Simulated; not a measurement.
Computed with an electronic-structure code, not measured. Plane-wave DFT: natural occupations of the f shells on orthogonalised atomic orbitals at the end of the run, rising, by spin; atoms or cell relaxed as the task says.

```
cell
1.0
    -2.0144    2.0144    9.9272
     2.0144   -2.0144    9.9272
     2.0144    2.0144   -9.9272
Ce Ta N
3 2 6
Direct
  0.0000 0.0000 0.0000
  0.1808 0.1808 0.0000
  0.8192 0.8192 0.0000
  0.6007 0.6007 0.0000
  0.3993 0.3993 0.0000
  0.0849 0.5849 0.5000
  0.5849 0.0849 0.5000
  0.6988 0.6988 0.0000
  0.3012 0.3012 0.0000
  0.4151 0.9151 0.5000
  0.9151 0.4151 0.5000
```

Starting moments (μB): Ce number 1 1.04, Ce number 2 1.01, Ce number 3 1.01; others 0.

- cell charge: 0 e
- spin: collinear
- scf start: atoms
- lower state search: light
- functional: PBEsol
- wave cutoff: 420 eV
- k mesh: 12, 12, 12
- k shift: 0, 0, 0 mesh steps
- gaussian smearing: 0.05 eV
- task: relax cell and atoms

```csv
hubbard element,hubbard shell,hubbard u eff (eV)
Ce,f,5
```

Task: How are the f shells occupied at the end?

Result: 

```tsv
shell atom	shell element	shell spin	shell occupation 1 (e)	shell occupation 2 (e)	shell occupation 3 (e)	shell occupation 4 (e)	shell occupation 5 (e)	shell occupation 6 (e)	shell occupation 7 (e)
1	Ce	up	0.01	0.01	0.01	0.01	0.01	0.03	0.99
1	Ce	down	0	0	0.01	0.01	0.01	0.01	0.03
2	Ce	up	0.01	0.01	0.01	0.01	0.01	0.02	0.98
2	Ce	down	0.01	0.01	0.01	0.01	0.01	0.01	0.01
3	Ce	up	0.01	0.01	0.01	0.01	0.01	0.02	0.98
3	Ce	down	0.01	0.01	0.01	0.01	0.01	0.01	0.01
```

Caveats: bands were filled unevenly over the k points at some point of the run; open f or d shells may hold a state above the lowest; a known weakness of the program can leave open 4f or 5f shells on a higher state.

Cost: the PBEsol+U cell relaxation behind this (11 atoms in its input) took 9.4 min of wall time on 8 threads of Arm Neoverse V1, with a peak memory of 4.8 GiB. The command was `dft run input.yaml --threads 8 --pin off --max-ram 14336MiB --backend cpu --events-out ev --progress --plain --runs-dir out`. The host was shared, and the program was a development build.
